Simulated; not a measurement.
An input:

Input:
```yaml
crystal:
  lattice:
    - [-2.3757080092, 3.8627787105, 3.8193069293]
    - [2.3757080092, -3.8627787105, 3.8193069293]
    - [2.3757080092, 3.8627787105, -3.8193069293]
  atoms:
    - { symbol: Sr, position: [0.3035933186, 0.0535933186, 0.25] }
    - { symbol: Sr, position: [0.6964066814, 0.9464066814, 0.75] }
    - { symbol: Zn, position: [0.7321138415, 0.6628137504, 0.0693000911] }
    - { symbol: Zn, position: [0.2678861585, 0.3371862496, 0.9306999089] }
    - { symbol: Zn, position: [0.0935136592, 0.6628137504, 0.4306999089] }
    - { symbol: Zn, position: [0.9064863408, 0.3371862496, 0.5693000911] }
kpoints:
  mp_grid: { grid: [10, 10, 10] }
  band_path:
    path:
      - [[0.0, 0.0, 0.0], [0.5, -0.5, 0.5], [0.3445641393, -0.3445641393, 0.6554358607]]  # Γ-X-F_0
      - [[-0.3445641393, 0.3445641393, 0.3445641393], [0.0, 0.0, 0.0], [0.4944046542, 0.4944046542, -0.4944046542]]  # Σ_0-Γ-Λ_0
      - [[0.5055953458, -0.4944046542, 0.4944046542], [0.5, -0.5, 0.5]]  # G_0-X
      - [[0.0, 0.0, 0.0], [0.0, 0.5, 0.0], [0.25, 0.25, 0.25], [0.5, 0.0, 0.0], [0.0, 0.0, 0.0], [0.0, 0.0, 0.5], [0.25, 0.25, 0.25]]  # Γ-R-W-S-Γ-T-W
    npoints: 10
hamiltonian:
  xc: r2scan
  pseudopotentials: { kind: paw }
scf:
  n_extra_bands: 12
  convergence: { dr2_threshold: 0.0000000001 }
  occupations: { method: gaussian, width: 0.1 }
checkpoint: { write: metal.run }
output:
  forces: true
  stress: true
  eigenvalues: true
  cutoff_correction: 700 eV
  dos:
    e_range: [-15.0, 12.0]
    de: 0.05
    nscf_kmesh: { grid: [15, 15, 15] }
    projected: { site_lists: { cell: [Sr, Zn] } }
```

Question: How many symmetry operations and irreducible k-points will the run report?

Answer: 8 operations, 171 of 1000 k-points.

Question: With a cutoff of 500 eV, how many plane waves at Γ?

Answer: 3575.

It took roughly 7 core-minutes on shared server cores.

Space group Imma. The first step of the workflow began from a Materials Project structure, measured or hypothetical; the Crystallography Open Database files this formula in space group No. 74, but the cells were not matched. Whether it is the stable phase at ambient conditions was not checked. Symmetry was held in the r²SCAN relaxation; whether a distortion lowers the energy is not shown.

Potentials: the later of the program's two PAW sets.

The program is a plane-wave DFT code.
